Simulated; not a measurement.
An ordered 4-atom cell of Al2BiSb on the zincblende lattice (P-4m2), relaxed with r2SCAN, was run under altered settings. All numbers are computed, without spin polarisation but where a row says otherwise.

```
CELL_PARAMETERS angstrom
4.43506 0.00000 0.00000
0.00000 4.43506 0.00000
0.00000 0.00000 6.26137
ATOMIC_POSITIONS crystal
Sb 0.00000 0.00000 0.00000
Al 0.00000 0.50000 0.75659
Bi 0.50000 0.50000 0.50000
Al 0.50000 0.00000 0.24341
```

The base run's other keys:
```yaml
kpoints:
  mp_grid: { grid: [4, 4, 4] }
hamiltonian:
  xc: pbe
scf:
  occupations: { method: fixed }
  n_extra_bands: 5
```

It takes 7 iterations with 2429 plane waves at 420 eV and 18 k points, and leaves a mean stress of +1.31 GPa. The gap over this mesh is 0.510 eV. It ran on 4 threads of Intel(R) Xeon(R) Platinum 8259CL CPU @ 2.50GHz (Skylake/Cascade Lake), on a shared host.

Outcomes, with energy and stress as changes against the base:
```
                             setting            outcome  ΔF (meV/atom)  Δ mean stress (GPa)  gap on the mesh (eV)  iterations  wall time
                  basis.ecutwfc: 200  converged, warned          +4963                +1.00                 0.239           8      1.1 s
       scf.occupations: gaussian 0.5          converged           -2.4                +0.13                 0.511           7      2.2 s
   scf.mixing.preconditioner: kerker          converged            0.0                 0.00                 0.510           8      2.3 s
     kpoints.mp_grid.grid: [2, 2, 2]          converged           +368                +1.21                 0.493           8     0.96 s
   scf.occupations: fermi_dirac 0.05          converged            0.0                 0.00                 0.510           7        2 s
          scf.occupations: cold 0.05          converged            0.0                 0.00                 0.510           7      2.1 s
scf.convergence.dr2_threshold: 1e-12          converged            0.0                 0.00                 0.510          11      2.7 s
                       accuracy: low          converged            0.0                 0.00                 0.510           7      2.1 s
      crystal.symmetry.detect: false          converged            0.0                 0.00                 0.510           7      3.9 s
                  basis.ecutwfc: 750          converged           -1.0                 0.00                 0.510           7        4 s
               scf.n_extra_bands: 24          converged            0.0                 0.00                 0.510           6      2.8 s
        scf.occupations: tetrahedron  converged, warned            0.0                    –                 0.510           7      2.1 s
                hamiltonian.xc: scan            refused              –                    –                     –           –     0.03 s
```
A dash marks a value that wasn't obtained or can't be compared. Stress is positive in compression. The base took 2.1 s.

- basis.ecutwfc: 200. 799 plane waves in place of 2429. The free energy moves by +4963 meV an atom, the mean stress by +1.00 GPa and the gap on the mesh by -0.271 eV (to 0.239). The basis is too small: these are errors of the cutoff. Warned: cutoff below recommended.
- scf.occupations: gaussian 0.5. The free energy moves by -2.4 meV an atom, the mean stress by +0.13 GPa and the gap on the mesh by +0.002 eV (to 0.511). The term −TS is -8.1 meV an atom. The width begins to be felt.
- kpoints.mp_grid.grid: [2, 2, 2]. The free energy moves by +368 meV an atom, the mean stress by +1.21 GPa and the gap on the mesh by -0.017 eV (to 0.493). The mesh is too coarse.
- scf.occupations: tetrahedron. Warned: band table not solved further, tetrahedron derivatives may miss energy slope.
- hamiltonian.xc: scan. The program doesn't start. Error: YAML parse error: line 14 column 7: hamiltonian.xc: unknown variant `scan`, expected one of […]

Within 1 meV an atom, 0.1 GPa and 0.005 eV of the base stay: scf.mixing.preconditioner: kerker; scf.occupations: fermi_dirac 0.05; scf.occupations: cold 0.05; scf.convergence.dr2_threshold: 1e-12; accuracy: low; crystal.symmetry.detect: false; basis.ecutwfc: 750; scf.n_extra_bands: 24; scf.occupations: tetrahedron.

Spin-orbit coupling is left out; in compounds of Pb, Bi, Tl or Hg it can lower a gap by up to about 1 eV, split its edges or invert the bands.
